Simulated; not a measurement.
Given:

AlCuGeSe4:
```yaml
crystal:
  lattice:
    - [-2.78137, 2.78137, 5.34617]
    - [2.78137, -2.78137, 5.34617]
    - [2.78137, 2.78137, -5.34617]
  atoms:
    - { symbol: Al, position: [0.75000, 0.25000, 0.50000] }
    - { symbol: Cu, position: [0.00000, 0.00000, 0.00000] }
    - { symbol: Ge, position: [0.50000, 0.50000, 0.00000] }
    - { symbol: Se, position: [0.13455, 0.11454, 0.51237] }
    - { symbol: Se, position: [0.88546, 0.39783, 0.02001] }
    - { symbol: Se, position: [0.60217, 0.62218, 0.48763] }
    - { symbol: Se, position: [0.37782, 0.86545, 0.97999] }
```

This is the HSE06-relaxed structure.

**Question.** All from HSE06 in a plane-wave PAW code, unless another level is named. Estimate the band gap.

**Answer.** 2.19 eV (smallest direct gap 2.20 eV).

**Question.** And the valence-band maximum?

**Answer.** at Γ.

**Question.** Next, the conduction-band minimum?

**Answer.** at X (2 equivalent valleys) in this run, but practically degenerate with Γ: the order of the two is too close to call, and so is whether the gap is direct or indirect.

Space group I-4. The workflow started from a Materials Project entry (that database holds measured and hypothetical structures alike); the Crystallography Open Database copy checked does not list it. Its standing as an ambient phase is unchecked. Symmetry was held in the HSE06 relaxation; whether a distortion lowers the energy is not shown. The run is not spin-polarised. The hybrid was solved on a coarse mesh, the path and, where they were found, the r²SCAN edge points; its band edges are the extreme levels among these. Scalar-relativistic: spin–orbit coupling is off unless named, which matters more the heavier the elements.

Potentials: the later of the program's two PAW sets.
